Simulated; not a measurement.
Ba:
```xyz
2
Lattice="3.4463 -2.4463 0.0000 3.4463 2.4463 0.0000 0.0000 0.0000 6.9019" Properties=species:S:1:pos:R:3 pbc="T T T"
Ba     3.4463    -1.2228     1.7255
Ba     3.4463     1.2228     5.1764
```

Relaxed with PBEsol. Special points in fractions of this cell's reciprocal vectors: Γ (0.000, 0.000, 0.000); Y (0.500, 0.500, 0.000); F0 (0.376, 0.624, 0.000); Δ0 (-0.376, 0.376, 0.000); Z (0.000, 0.000, 0.500); B0 (-0.376, 0.376, 0.500); G0 (0.376, 0.624, 0.500); T (0.500, 0.500, 0.500); S (0.000, 0.500, 0.000); R (0.000, 0.500, 0.500).

Problem. List the band energies nearest the Fermi level at these points for DFT-PBEsol with spin–orbit coupling with PAW potentials.

Solution. In eV from the Fermi level; about four levels below and three above (degenerate sets whole), none deeper than 8.9 eV; points with the same levels are listed once.

| k | below | above |
|---|---|---|
| Γ | -2.75 -2.75 -0.91 -0.91 | 0.70 0.70 1.53 1.53 |
| Y | -0.60 -0.60 -0.60 -0.60 | 0.70 0.70 1.53 1.53 |
| F0 | -0.27 -0.27 -0.27 -0.27 | 0.56 0.56 1.17 1.17 |
| Z | -1.66 -1.66 -1.66 -1.66 | 1.20 1.20 1.20 1.20 |
| B0 | – | 0.29 0.29 0.29 0.29 |
| T | -0.23 -0.23 -0.23 -0.23 | 0.24 0.24 0.24 0.24 |
| S | -0.35 -0.35 -0.35 -0.35 | 0.54 0.54 0.54 0.54 |
| R | -0.91 -0.91 -0.91 -0.91 | 0.72 0.72 0.72 0.72 |

Space group I4/mmm (nearly bcc (W type)). The cell lies within 0.08 Å of space group Im-3m (bcc (W type)), so the lower symmetry may be a remainder of the relaxation. The cell was relaxed with PBEsol under the symmetry of its start; of distortions, only those at the zone centre were tested. Point labels and valley counts follow the cell and symmetry of the run, lower than the named group.

Potentials: the earlier of the program's two PAW sets. The files were generated under PBE; for other functionals the program regenerates the frozen cores, and for LDA and PBEsol the local potential too.
